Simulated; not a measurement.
In$_{14}$O$_{24}$Sn$_{2}$ (C2/c) was relaxed and computed twice (plane waves, PAW), once with PBE and once with r²SCAN.

```json
[
 {"": "cell", "run 1": "a = 14.583 Å, b = 10.331 Å, c = 10.324 Å, α = 90.00°, β = 134.87°, γ = 90.00°", "run 2": "a = 14.3976 Å, b = 10.1974 Å, c = 10.1898 Å, α = γ = 90.00°, β = 134.89°"},
 {"": "ΔH_f (eV/atom)", "run 1": "-1.52", "run 2": "-1.78"}
]
```

Question: Which run used which functional?

Answer: Run 1 is PBE, run 2 is r²SCAN.

Typed or built starts, not in the databases checked: In14O24Sn2, C2/c (Pearson symbol mS80). All cells were relaxed under the symmetry of their starts (and spin orders); stability against distortions was not tested throughout. Spin–orbit coupling is left out wherever it is not named.

Potentials: the later of the program's two PAW sets.

The program is a plane-wave DFT code.

Formation energies count from the lowest solids of the elements computed at the same level, not from gases.
